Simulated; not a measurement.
CsGeI3:
```cif
data_Cs3Ge3I9
_chemical_formula_sum 'Cs3 Ge3 I9'
_space_group_name_H-M_alt 'R3m :H'
_space_group_IT_number 160
_space_group_name_Hall 'R 3 -2"'
_cell_length_a 8.50487
_cell_length_b 8.50487
_cell_length_c 10.86061
_cell_angle_alpha 90.000
_cell_angle_beta 90.000
_cell_angle_gamma 120.000
loop_
_atom_site_label
_atom_site_type_symbol
_atom_site_symmetry_multiplicity
_atom_site_Wyckoff_symbol
_atom_site_fract_x
_atom_site_fract_y
_atom_site_fract_z
_atom_site_occupancy
Cs1 Cs 3 a 0.00000 0.00000 0.59717 1
Ge1 Ge 3 a 0.00000 0.00000 0.12671 1
I1 I 9 b 0.32872 0.16436 0.25471 1
```
(The calculation used a cell of 5 atoms; values per cell refer to that cell.)

Relaxed at zero pressure with PBE (plane waves, PAW).

**Question.** The volume is lowered by 9 % and shape and atoms relax at that volume. What pressure results, and how do the axes share the change?

**Answer.** 1.1 GPa; a -2.2 %, b -2.2 %, c -4.8 %; the energy rises by 12 meV/atom.

**Question.** Give the new structure.

**Answer.** 
Space group R3m, hexagonal axes (No. 160); a = b = 8.315 Å, c = 10.339 Å, α = β = 90.00°, γ = 120.00°

```
atom  site  symmetry       x       y       z
----  ----  --------  ------  ------  ------
Cs      3a        3m  0.0000  0.0000  0.5947
Ge      3a        3m  0.0000  0.0000  0.1167
I       9b        .m  0.3338  0.1669  0.2589
```

The phase is kept; no other phase was compared at this pressure.

The first step of the workflow began from a Materials Project structure, measured or hypothetical; the Crystallography Open Database files this formula in space group No. 160, but the cells were not matched. Its standing as an ambient phase is unchecked. The cell was relaxed with PBE under the symmetry of its start; of distortions, only those at the zone centre were tested. Scalar-relativistic: spin–orbit coupling is off unless named, which matters more the heavier the elements.

Potentials: the later of the program's two PAW sets.
